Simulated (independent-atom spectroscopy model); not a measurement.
# Angle-resolved photoemission from 5.4 nm Cr on Al₂O₃

Calculated: angle-resolved photoelectron peak ratio of a uniform film on a substrate, with effective attenuation lengths from TPP-2M inelastic mean free paths (nominal band gaps) corrected for elastic scattering by the single-scattering albedo, Dirac-Hartree-Slater cross sections, magic-angle geometry in the dipole approximation. Angles are from the surface normal. Film Cr (6.49 g/cm³) on Al₂O₃ (3.95 g/cm³), photon energy 1486.7 eV, peaks Cr 2p3/2 (film) and O 1s (substrate).

Attenuation lengths: 1.33 nm for the film peak in the film, 1.38 nm for the substrate peak in the film and 2.06 nm in the substrate.

The ratio is R = R∞·[1 − exp(−d/(L_f cos θ))]/exp(−d/(L_s cos θ)), with L_f and L_s the first two lengths and R∞ = 1.815 the ratio of the bulk signals, which holds the third.

```tsv
emission angle (°)	film/substrate ratio
0	88.3
10	93.8
20	114
30	163
40	294
```
